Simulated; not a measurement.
# CdF2: how the result moves with the method

The cell: CdF2 in a typed cell, space group P4_2/nmc, 6 atoms, 13.71 Å³ an atom.

```xyz
6
Lattice="0.0000 5.4800 5.4800 2.7400 0.0000 2.7400 2.7400 0.0000 -2.7400" Properties=species:S:1:pos:R:3 pbc="T T T"
Cd    0.0000    0.0000    0.0000
F     1.3700    1.3200    1.3700
F     4.1100    4.0600    4.1100
Cd    0.0000    2.7400    2.7400
F     1.3700    4.1600    4.1100
F     4.1100    6.9000    6.8500
```

DFT with all electrons, LAPW (development build of 0.2); PBE, scalar-relativistic, point nuclei, basis target 0.25 meV an atom. Sampling: 2×4×4 Γ-centred k-points, fixed occupations. No spin polarisation. Zone sampling is far from converged. Atoms are numbered as listed.

| atom | Fx (eV/Å) | Fy (eV/Å) | Fz (eV/Å) |
| --- | --- | --- | --- |
| Cd1 | 0.000 | 0.000 | 0.000 |
| F2 | 0.000 | 0.015 | 0.000 |
| F3 | 0.000 | 0.015 | 0.000 |
| Cd4 | 0.000 | 0.000 | 0.000 |
| F5 | 0.000 | -0.015 | 0.000 |
| F6 | 0.000 | -0.015 | 0.000 |

Stress tensor (GPa, compression positive), pressure 0.13 GPa:
```
0.11 0.00 0.00
0.00 0.18 0.00
0.00 0.00 0.11
```

Problem. The same cell and mesh with Dirac core shells (Cd 2p 3d 3p): how does the result move from the first run?

Solution. The pressure goes from 0.13 to 0.14 GPa (+0.005), and the forces stay within 0.001 eV/Å.

Timing: of two timed runs behind this (PBE single point; inputs of 6 atoms), the shorter took 18 s of wall time and the longer 20 s, on one thread (processor not recorded). Launch command: `dft run in.yaml --backend cpu --pin off --plain --threads 1 --events-out e.ndjson --runs-dir o`. The hosts were shared, so the times are rough.
